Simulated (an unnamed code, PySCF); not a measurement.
**Data sheet of FGa (SMILES [F][Ga])**

**Molecular properties.** Dipole moment: 2.50 D (B3LYP/def2-TZVPD, PySCF) [1]. Dipole moment: 2.45 D (HF/def2-TZVPD, PySCF) [1]. Dipole moment: 2.31 D (PBE/def2-TZVPD, PySCF) [1]. Dipole moment: 2.26 D (r2SCAN/def2-TZVPD, PySCF) [1]. Dipole moment: 2.45 D (ωB97X/def2-TZVPD, PySCF) [1]. Highest occupied level: -7.79 eV (B3LYP/def2-TZVPD, PySCF) [1]. Highest occupied level: -10.04 eV (HF/def2-TZVPD, PySCF) [1]. Highest occupied level: -6.83 eV (PBE/def2-TZVPD, PySCF) [1]. Highest occupied level: -7.09 eV (r2SCAN/def2-TZVPD, PySCF) [1]. Highest occupied level: -10.19 eV (ωB97X/def2-TZVPD, PySCF) [1]. Mean static polarisability: 33.1 bohr³ (B3LYP/def2-TZVPD, PySCF) [1]. Mean static polarisability: 35.0 bohr³ (HF/def2-TZVPD, PySCF) [1]. Mean static polarisability: 34.2 bohr³ (PBE/def2-TZVPD, PySCF) [1]. Mean static polarisability: 33.5 bohr³ (r2SCAN/def2-TZVPD, PySCF) [1]. Mean static polarisability: 33.4 bohr³ (ωB97X/def2-TZVPD, PySCF) [1]. Orbital gap: 6.07 eV (B3LYP/def2-TZVPD, PySCF) [1]. Orbital gap: 4.64 eV (PBE/def2-TZVPD, PySCF) [1]. Orbital gap: 5.09 eV (r2SCAN/def2-TZVPD, PySCF) [1]. Orbital gap: 10.56 eV (ωB97X/def2-TZVPD, PySCF) [1]. Atomisation energy: 143.2 kcal/mol (CCSD(T)/CBS(cc-pVQZ,cc-pV5Z) + [CCSDT(Q) - CCSD(T)]/cc-pVQZ + [CCSDTQ - CCSDT(Q)]/cc-pVDZ, the unnamed code) [2]. Atomisation energy De: 599.6 kJ/mol (CCSD(T)/CBS(cc-pVQZ,cc-pV5Z), the unnamed code) [3]. Vertical ionisation energy (to the doublet): 10.31 eV (CCSD(T)/CBS(aug-cc-pVTZ,aug-cc-pVQZ), the unnamed code) [3].

[1] gas phase, geometry B3LYP-D3(BJ)/def2-TZVPD. [2] electronic, to ground-state atoms. No spin-orbit coupling. [3] geometry B3LYP-D3(BJ)/def2-TZVP (unnamed code). Frozen core, no spin-orbit coupling.

Read each number with its level of theory.
